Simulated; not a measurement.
A distorted cell of Ba2ZnN2 (space group I4/mmm):

```
Ba2ZnN2
1.0
   -2.13249     2.13249     6.59426
    2.13249    -2.13249     6.59426
    2.13249     2.13249    -6.59426
Ba Zn N
2 1 2
Direct
  0.65773   0.65773   0.00000
  0.34227   0.34227   0.00000
  0.00000   0.00000   0.00000
  0.86053   0.86053   0.00000
  0.13947   0.13947   0.00000
```

The numbers are results of r2SCAN (plane waves to 500 eV, PAW, scalar-relativistic), not measurements. k mesh 11×11×11 (Γ-centred), Fermi-Dirac smearing 0.05 eV. E stands for the smeared free energy. Stress and pressure are positive under compression. Ba2ZnN2 was relaxed with its symmetry unable to fall.

Give the stress tensor in GPa and the pressure.


```
  -2.97     0.00     0.00
   0.00    -2.97     0.00
   0.00     0.00    -4.19
```
The pressure, a third of the trace, is -3.37 GPa.

It is the relaxed cell scaled evenly to V/V₀ = 1.067, atoms relaxed where free. What is its energy relative to the relaxed cell?

16.7 meV/atom.

(Under strain, the slope of the energy per volume gives the stress and its curvature an elastic modulus.)
